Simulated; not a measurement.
MgSnN₂ in space group Pna2_1 (No. 33; Mg on 4a, Sn on 4a, N on 4a, N on 4a) at seven volumes, LDA (plane waves, PAW), shape and atoms relaxed at each. One row is withheld.

```csv
V (Å³/atom),P (GPa),gap on the k-mesh (eV)
12.325,15.58,1.60
12.732,9.55,1.49
13.138,4.40,1.37
13.544,0.00,1.26
13.951,?,?
14.357,-6.97,1.04
14.763,-9.71,0.93
```

**Question.** Fit the shown pressures and predict the withheld one.

**Answer.** Third-order Birch–Murnaghan: P = (3/2)B₀(x^(7/2) − x^(5/2))[1 + (3/4)(B′ − 4)(x − 1)] with x = (V₀/V)^(2/3). Least squares on the six rows gives V₀ = 13.545 Å³/atom, B₀ = 135.2 GPa, B′ = 4.22. At V = 13.951, x = 0.9805 and P = -3.75 GPa. The run itself gave -3.76 GPa.

**Question.** Do the same for the gap.

**Answer.** A parabola in y = ln(V/V₀) gives E_g = 1.26 + (-3.7)y + (-1)y² eV; at y = 0.0295 that is 1.15 eV. The run gave 1.14 eV.

Symmetry was held in the LDA relaxation. Scalar-relativistic: spin–orbit coupling is off unless named, which matters more the heavier the elements.

Potentials: the later of the program's two PAW sets.
